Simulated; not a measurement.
AlN (P6_3mc), relaxed with PBE (plane waves, PAW): a = 3.1182 Å, b = 3.1182 Å, c = 15.1987 Å, α = 90.00°, β = 90.00°, γ = 120.00°.

| Property | Value |
|---|---|
| gap (eV) | 3.80 |
| ΔH_f (eV/atom) | -1.35 |
| B₀ by P(V) fit (GPa) | 193 |
| K_Hill (GPa) | 193 |
| G_Hill (GPa) | 120 |
| ε∞ | 4.62 |
| ε0 | 8.71 |
| highest Γ mode, no LO–TO term (cm⁻¹) | 844 |
| electron conductivity mass (mₑ) | 0.55 |
| Θ_D (K) | 921 |

Problem. The same phase is relaxed and computed with r²SCAN in the same code. What are the cell and these values now?

Solution. a = 3.0945 Å, b = 3.0945 Å, c = 15.0820 Å, α = 90.00°, β = 90.00°, γ = 120.00°.

- gap (eV): 4.44
- ΔH_f (eV/atom): -1.61
- B₀ by P(V) fit (GPa): 210
- K_Hill (GPa): 211
- G_Hill (GPa): 133
- ε∞: 4.25
- ε0: 8.06
- highest Γ mode, no LO–TO term (cm⁻¹): 885
- electron conductivity mass (mₑ): 0.53
- Θ_D (K): 964

Not the usual ambient phase: AlN, P6_3mc (Pearson symbol hP12). All cells were relaxed under the symmetry of their starts (and spin orders); stability against distortions was not tested throughout.

Potentials: the later of the program's two PAW sets.

The program is a plane-wave DFT code.

Formation energies count from the lowest solids of the elements computed at the same level, not from gases.
